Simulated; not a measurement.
**RbBH4: competing structures**

The calculation used DFT PBE, scalar-relativistic, plane waves, PAW. All cells share a 420 eV cutoff and Γ-centred k meshes spaced at most about 0.3 Å⁻¹ (about 0.25 or finer for metals, 2π included). No spin polarisation.

Formation energies are uncorrected and refer to the elements' standard structures at the same level (H₂ as a molecule).

These are static total energies at zero pressure. The comparison covers the computed candidates alone. Weakly bound directions are ill-defined at this level, which has no dispersion term (P-6m2), and this can change margins and order among such cells. Kohn–Sham gaps at this level usually fall short of measured ones. With hydrogen, zero-point motion can shift formation energies by some tens of meV/atom.

Invented guesses and database cells were relaxed alike, and ends that match in structure were merged. ΔE counts from the first row. Coordination counts H atoms around B and Rb (those within 1.25 times the shortest such distance or 1.15 times the sum of covalent radii; a plus sign parts nearer from farther groups). The ends were matched against large subsets of the Crystallography Open Database and the Materials Project, so a missing match doesn't prove that a structure is unreported.

```
#                                        reached from  type and space group  atoms  Å³/atom  coordination  ΔE (meV/atom)  gap on mesh (eV)       in databases
1                            a Materials Project cell       F-43m (No. 216)      6     14.5    Rb 12, B 4              0              6.11  Materials Project
2  a relaxed cell, shaken at random and relaxed again            Cm (No. 8)      6     16.8    Rb 12, B 4             11              5.77           no match
3                               a measured cell (COD)         C222 (No. 21)      6     13.9     Rb 8, B 4             49              5.46                COD
4                              zircon type (I4_1/amd)    I4_1/amd (No. 141)     12     15.9     Rb 8, B 4             81              4.91           no match
5                                         random cell       P-6m2 (No. 187)      6     28.3     Rb 3, B 3            558              0.57           no match
6                                  NaAlF4 type (Cmcm)         Cmcm (No. 63)     12     10.0    Rb 13, B 2            611              0.00           no match
7                                         random cell         P4mm (No. 99)      6     15.5   Rb 8+8, B 4            679              1.54           no match
8                                         random cell         Immm (No. 71)      6     13.8   Rb 4+4, B 2            716              0.00           no match
```

The lowest: Space group F-43m (No. 216), cubic, a = 7.034 Å. Around Rb lie 12 H at 2.98 Å; B is surrounded by 4 H at 1.23 Å; H is surrounded by 1 B at 1.23 Å, 3 H at 2.01 Å, 3 H at 2.96 Å and 3 Rb at 2.98 Å. Its energy over the elements is −0.396 eV/atom. It lies below the elements, which doesn't yet make it stable against other compounds or structures. The Crystallography Open Database (COD) lists a cell that the form in C222 (No. 21) matches; that form lies 49 meV/atom higher at this level, which the functional's error, temperature or pressure may reverse in nature.

Space group F-43m (No. 216). a = 7.034 Å, b = 7.034 Å, c = 7.034 Å, α = 90.00°, β = 90.00°, γ = 90.00°
```csv
atom,site,symmetry,x,y,z
Rb,4a,-43m,0.0000,0.0000,0.0000
B,4b,-43m,0.5000,0.0000,0.0000
H,16e,.3m,0.1010,0.3990,0.8990
```

The second: Space group Cm (No. 8), monoclinic, a = 9.039 Å, b = 5.214 Å, c = 5.217 Å, β = 125.1°. Around Rb lie 12 H at 3.02 Å and 4 B at 3.19–3.20 Å; around B lie 4 H at 1.23 Å and 4 Rb at 3.19–3.20 Å; around H on a site of symmetry 1 lie 1 B at 1.23 Å, 3 H at 2.01 Å and 3 Rb at 3.02 Å; around H on a site of symmetry m lie 1 B at 1.23 Å, 3 H at 2.01 Å and 3 Rb at 3.02 Å; 1 more site not described. Counting H atoms around B and Rb, the first and the second both have Rb 12, B 4. Cells relaxed within their symmetry can be saddle points.

```cif
data_structure
_symmetry_space_group_name_H-M 'Cm'
_symmetry_Int_Tables_number 8
_cell_length_a 9.0389
_cell_length_b 5.2138
_cell_length_c 5.2173
_cell_angle_alpha 90.000
_cell_angle_beta 125.064
_cell_angle_gamma 90.000
_cell_volume 201.25
loop_
_atom_site_label
_atom_site_type_symbol
_atom_site_symmetry_multiplicity
_atom_site_Wyckoff_symbol
_atom_site_fract_x
_atom_site_fract_y
_atom_site_fract_z
_atom_site_occupancy
Rb1 Rb 2 a 0.81897 0.00000 0.12474 1
B1 B 2 a 0.56913 0.00000 0.37553 1
H1 H 4 b 0.66522 0.19296 0.47135 1
H2 H 2 a 0.97273 0.50000 0.47213 1
H3 H 2 a 0.97323 0.50000 0.08699 1
```

Some structure types and database cells were kept out of the candidates from the start, so a known form may be missing.
